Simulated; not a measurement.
TaS$_{2}$:
Space group P-3m1 (No. 164); a = b = 3.327 Å, c = 5.784 Å, α = β = 90.00°, γ = 120.00°

```json
[
 {"atom": "Ta", "site": "1a", "symmetry": "-3m.", "x": "0.0000", "y": "0.0000", "z": "0.0000"},
 {"atom": "S", "site": "2d", "symmetry": "3m.", "x": "0.3333", "y": "0.6667", "z": "0.2672"}
]
```

Relaxed at zero pressure with PBE+D3(BJ) (plane waves, PAW).

Question: The volume is lowered by 9 % and shape and atoms relax at that volume. What pressure results, and how do the axes share the change?

Answer: 6.3 GPa; a -2.0 %, b -2.0 %, c -5.2 %; the energy rises by 29 meV/atom.

Question: Give the new structure.

Answer: 
Space group P-3m1 (No. 164); a = 3.260 Å, b = 3.260 Å, c = 5.482 Å, α = 90.00°, β = 90.00°, γ = 120.00°

```csv
atom,site,symmetry,x,y,z
Ta,1a,-3m.,0.0000,0.0000,0.0000
S,2d,3m.,0.3333,0.6667,0.2840
```

The phase is kept; no other phase was compared at this pressure.

This is a known high-temperature phase of the composition, computed here at zero pressure and temperature. Symmetry was held in the PBE+D3(BJ) relaxation; whether a distortion lowers the energy is not shown. The run is not spin-polarised. Spin–orbit coupling is left out wherever it is not named.

Potentials: the earlier of the program's two PAW sets.
